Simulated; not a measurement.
Relaxed MgSe (rock salt):

```
MgSe
1.0
    0.00000     2.73611     2.73611
    2.73611     0.00000     2.73611
    2.73611     2.73611     0.00000
Se Mg
1 1
Direct
  0.00000   0.00000   0.00000
  0.50000   0.50000   0.50000
```

Calculation: r2SCAN (plane waves to 500 eV, PAW, scalar-relativistic). k mesh 8×8×8 (Γ-centred), Fermi-Dirac smearing 0.05 eV. MgSe was relaxed with its symmetry unable to fall.

One atom of the cell was then moved (with its periodic images), all else fixed, and the forces (eV/Å) came out as:

| atom | Fx | Fy | Fz |
|---|---|---|---|
| Se1 | 0.000 | 0.000 | 1.348 |
| Mg2 | 0.000 | 0.000 | -1.348 |

With two atoms only their relative shift counts; take Mg2 as fixed.

Question: Which atom was moved, and by which vector (Å)?

Answer: Se1, by (0.00, 0.00, -0.34), 0.34 Å in all.

(A displaced cell: forces are minus the slopes of the energy, force constants its curvatures, and phonons follow from these.)
